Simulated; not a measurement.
The relaxation started from an entry of Materials Project.

The end point of a relaxation of Ti2C. Level of theory: PBEsol (plane waves to 420 eV, PAW, scalar-relativistic).

```xyz
12
Lattice="0.0000 4.2745 4.2745 4.2745 0.0000 4.2745 4.2745 4.2745 0.0000" Properties=species:S:1:pos:R:3 pbc="T T T"
Ti     7.5308     5.2927     5.2927
Ti     5.3936     5.3936     3.1554
Ti     5.2927     7.5308     5.2927
Ti     3.1554     3.1554     3.1554
Ti     7.5308     7.5308     7.5308
Ti     5.3936     3.1554     5.3936
Ti     5.2927     5.2927     7.5308
Ti     3.1554     5.3936     5.3936
C      1.0686     1.0686     1.0686
C      1.0686     3.2059     3.2059
C      3.2059     3.2059     1.0686
C      3.2059     1.0686     3.2059
```

### Question
Find the space group and the Wyckoff positions (tolerance 0.01 Å).

### Answer
Space group Fd-3m, origin choice 1 (No. 227); a = b = c = 8.5490 Å, α = β = γ = 90.00°

| atom | site | symmetry | x | y | z |
|---|---|---|---|---|---|
| Ti | 32e | .3m | 0.3809 | 0.3809 | 0.3809 |
| C | 16d | .-3m | 0.6250 | 0.6250 | 0.6250 |

This is the AFLOW prototype AB2_cF48_227_c_e (as in Ti2C).

### Question
Give the shortest distances between elements (the closest pairs, up to four, under 3.6 Å).

### Answer
C–Ti 2.09 Å; Ti–Ti 2.88 Å; C–C 3.02 Å.

The volume per atom is 13.02 Å³, the band gap comes out as zero (metallic) and the density of states at the Fermi level comes out as about 0.32 states/eV/atom (0.05 eV Fermi–Dirac broadening, 8×8×8 k-mesh).

No spin polarisation in the result.

The run could not lose the symmetry of its start.
